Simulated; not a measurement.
PbI2 (CdI2 type)

```xyz
6
Lattice="9.1180 0.0000 0.0000 -2.2795 3.9482 0.0000 0.0000 0.0000 6.9727" Properties=species:S:1:pos:R:3 pbc="T T T"
Pb     0.0000     0.0000     0.0000
Pb     4.5590     0.0000     0.0000
I      0.0000     2.6321     1.8892
I      4.5590     2.6321     1.8892
I      2.2795     1.3161     5.0835
I      6.8385     1.3161     5.0835
```

Scan: atom 6 (I, nearest neighbour Pb at 3.240 Å; its periodic images, 4.6 Å or more away, move with it) is displaced along Cartesian [111], direction (0.577, 0.577, 0.577) in Cartesian axes, by s. The other atoms stay.

Calculation: PBE-D3(BJ) (plane waves to 420 eV, PAW, scalar-relativistic). k mesh 7×7×4 (Γ-centred), Fermi-Dirac smearing 0.05 eV. E stands for the smeared free energy. PbI2 was relaxed with its symmetry unable to fall. Spin-orbit coupling is left out, though I and Pb are heavy. ΔE is measured from the undisplaced structure.

Successive frames, forces in eV/Å:

```json
[
 {"frame": "s = -0.320 Å", "ΔE (meV/cell)": "110.6", "F on Pb1": "(-0.169, -0.097, -0.264)", "F on Pb2": "(0.077, 0.044, -0.064)", "F on I3": "(-0.175, -0.140, -0.055)", "F on I4": "(0.005, -0.024, -0.112)", "F on I5": "(-0.091, -0.061, 0.018)", "F on I6": "(0.353, 0.279, 0.478)"},
 {"frame": "s = -0.256 Å", "ΔE (meV/cell)": "72.9", "F on Pb1": "(-0.145, -0.089, -0.233)", "F on Pb2": "(0.062, 0.035, -0.052)", "F on I3": "(-0.142, -0.116, -0.046)", "F on I4": "(0.004, -0.017, -0.084)", "F on I5": "(-0.071, -0.047, 0.013)", "F on I6": "(0.291, 0.235, 0.401)"},
 {"frame": "s = -0.192 Å", "ΔE (meV/cell)": "42.3", "F on Pb1": "(-0.116, -0.077, -0.191)", "F on Pb2": "(0.048, 0.026, -0.039)", "F on I3": "(-0.108, -0.090, -0.036)", "F on I4": "(0.004, -0.012, -0.059)", "F on I5": "(-0.051, -0.034, 0.009)", "F on I6": "(0.225, 0.186, 0.317)"},
 {"frame": "s = -0.128 Å", "ΔE (meV/cell)": "19.4", "F on Pb1": "(-0.082, -0.058, -0.140)", "F on Pb2": "(0.032, 0.018, -0.026)", "F on I3": "(-0.073, -0.062, -0.025)", "F on I4": "(0.002, -0.007, -0.037)", "F on I5": "(-0.033, -0.022, 0.006)", "F on I6": "(0.154, 0.131, 0.223)"}
]
```

What are the energy and the forces in the next frame, s = -0.064 Å?

ΔE (meV/cell) = 5.0.

```
atom      Fx      Fy      Fz
----  ------  ------  ------
Pb1   -0.043  -0.033  -0.076
Pb2    0.016   0.009  -0.013
I3    -0.037  -0.032  -0.014
I4     0.001  -0.003  -0.018
I5    -0.016  -0.010   0.003
I6     0.079   0.070   0.118
```

(A displaced cell: forces are minus the slopes of the energy, force constants its curvatures, and phonons follow from these.)
